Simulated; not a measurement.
Data:

Ge:
```
CELL_PARAMETERS angstrom
      0.00000     7.62264     7.62264
      7.62264     0.00000     7.62264
      7.62264     7.62264     0.00000
ATOMIC_POSITIONS crystal
  Ge 0.00000 0.00000 0.00000
  Ge 0.25000 0.25000 0.25000
  Ge 0.97408 0.34197 0.34197
  Ge 0.90803 0.90803 0.27592
  Ge 0.34197 0.97408 0.34197
  Ge 0.90803 0.90803 0.90803
  Ge 0.34197 0.34197 0.34197
  Ge 0.90803 0.27592 0.90803
  Ge 0.34197 0.34197 0.97408
  Ge 0.27592 0.90803 0.90803
  Ge 0.88959 0.49538 0.49538
  Ge 0.13035 0.75462 0.36041
  Ge 0.49538 0.88959 0.11965
  Ge 0.75462 0.13035 0.75462
  Ge 0.11965 0.49538 0.49538
  Ge 0.75462 0.36041 0.75462
  Ge 0.49538 0.11965 0.88959
  Ge 0.36041 0.75462 0.13035
  Ge 0.49538 0.88959 0.49538
  Ge 0.36041 0.13035 0.75462
  Ge 0.11965 0.49538 0.88959
  Ge 0.75462 0.75462 0.13035
  Ge 0.49538 0.11965 0.49538
  Ge 0.75462 0.75462 0.36041
  Ge 0.88959 0.49538 0.11965
  Ge 0.13035 0.36041 0.75462
  Ge 0.49538 0.49538 0.88959
  Ge 0.75462 0.36041 0.13035
  Ge 0.88959 0.11965 0.49538
  Ge 0.13035 0.75462 0.75462
  Ge 0.49538 0.49538 0.11965
  Ge 0.36041 0.75462 0.75462
  Ge 0.11965 0.88959 0.49538
  Ge 0.75462 0.13035 0.36041
```

This is the PBEsol-relaxed structure.

Question: All from PBEsol (plane waves, PAW), unless another level is named. Estimate the Debye temperature from the elastic constants.

Answer: 322 K.

Question: What about the elastic constants (relaxed ions, GPa)?

Answer: C11 = 111, C12 = 33.2, C44 = 38.6.

Question: Next, the highest zone-centre frequency?

Answer: 281 cm⁻¹.

Space group Fd-3m. The first step of the workflow began from a Materials Project structure, measured or hypothetical. Its sites differ from those of the usual phase in this space group: another stacking or structure type. Symmetry was held in the PBEsol relaxation; its stability against distortions is not shown here.

Potentials: the earlier of the program's two PAW sets. The files were generated under PBE; for other functionals the program regenerates the frozen cores, and for LDA and PBEsol the local potential too.
